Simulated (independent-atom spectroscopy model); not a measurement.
Gd₃GaNiSe₇: ion backscattering

Material: Gd₃GaNiSe₇, density 6.662 g/cm³ (from a DFT-relaxed cell). Calculated for a thin film: kinematic factor at the mean atomic weight, Rutherford cross section in the laboratory frame with L'Ecuyer screening, area = atoms × cross section. Energy loss, isotope splitting and nuclear resonances are left out, resolution is ideal, and atoms about as light as the ion give no peak.

Input settings:

```yaml
task: "rbs"
elements: ["Gd", "Ga", "Ni", "Se"]
counts: [3, 1, 1, 7]
density: 6.662   # g/cm^3
ion: "He"
ion_energy: 2.3   # MeV
scattering_angle: 160   # deg
```

Conditions: 2.3 MeV ⁴He ions, scattering angle 160°.

```
energy (keV)  assignment  relative intensity  kinematic factor  cross section (b/sr)
        1765          Ni                 6.4            0.7672                 0.806
        1840          Ga                 7.8            0.8001                 0.991
        1889          Se                66.0            0.8214                  1.19
        2084          Gd               100.0            0.9060                  4.21
```

**Question.** How do the shares of the listed intensity compare with the atomic fractions?

**Answer.** Gd: 55.5 % of the intensity, 25.0 % of the atoms; Se: 36.6 % of the intensity, 58.3 % of the atoms; Ga: 4.3 % of the intensity, 8.3 % of the atoms; Ni: 3.5 % of the intensity, 8.3 % of the atoms. The Rutherford cross section grows roughly as Z².
